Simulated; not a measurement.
SnPd3:
```cif
data_Pd3Sn
_chemical_formula_sum 'Pd3 Sn1'
_space_group_name_H-M_alt 'Pm-3m'
_space_group_IT_number 221
_space_group_name_Hall '-P 4 2 3'
_cell_length_a 4.03934
_cell_length_b 4.03934
_cell_length_c 4.03934
_cell_angle_alpha 90.000
_cell_angle_beta 90.000
_cell_angle_gamma 90.000
loop_
_atom_site_label
_atom_site_type_symbol
_atom_site_symmetry_multiplicity
_atom_site_Wyckoff_symbol
_atom_site_fract_x
_atom_site_fract_y
_atom_site_fract_z
_atom_site_occupancy
Pd1 Pd 3 c 0.00000 0.50000 0.50000 1
Sn1 Sn 1 a 0.00000 0.00000 0.00000 1
```

This is the PBE-relaxed structure.

All from PBE (plane waves, PAW), unless another level is named. Give the formation energy from the elements (no fitted shifts).

-0.50 eV/atom.

What about the density of states at the Fermi level?

0.13 states/eV per atom (mean over ±0.08 eV).

The workflow started from an entry of the Crystallography Open Database (COD), which files this formula under 2 space groups. Whether it is the stable phase at ambient conditions was not checked. The PBE relaxation kept the symmetry of its start; its stability against distortions is not shown here. No spin polarisation was allowed. The references are the lowest solids computed at this level, not always the standard phases. Spin–orbit coupling is left out wherever it is not named.

Potentials: the later of the program's two PAW sets.
